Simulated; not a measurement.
A starting guess for LuAlN$_{2}$:

```xyz
4
Lattice="3.5889 0.0000 0.0000 -1.7945 3.1081 0.0000 0.0000 0.0000 5.5803" Properties=species:S:1:pos:R:3 pbc="T T T"
Lu     0.0000     2.0721     0.0000
N      0.0000     2.0721     2.1484
Al     1.7945     1.0360     2.7902
N      1.7945     1.0360     4.9386
```

Task: What pressure and largest force component does DFT-PBE with PAW potentials find here?

Result: -11.3 GPa and 2.27 eV/Å.

Task: Cell and atoms are relaxed under the start's symmetry. What changes?

Result: The volume shrinks by 11.6 % and the energy changes by -185 meV/atom; space group P3m1. Structure at the end of this first relaxation, on a coarse k-mesh:
```xyz
4
Lattice="3.4250 0.0000 0.0000 -1.7125 2.9661 0.0000 0.0000 0.0000 5.4160" Properties=species:S:1:pos:R:3 pbc="T T T"
Lu     0.0000     1.9774    -0.0288
N      0.0000     1.9774     2.2390
Al     1.7125     0.9887     2.7506
N      1.7125     0.9887     4.6255
```

The start of the workflow was typed in or built on a structure type; neither database checked (COD, Materials Project) lists it. Whether it is the stable phase at ambient conditions was not checked. The PBE relaxation kept the symmetry of its start; its stability against distortions is not shown here. Spin–orbit coupling is left out wherever it is not named.

Potentials: the earlier of the program's two PAW sets.
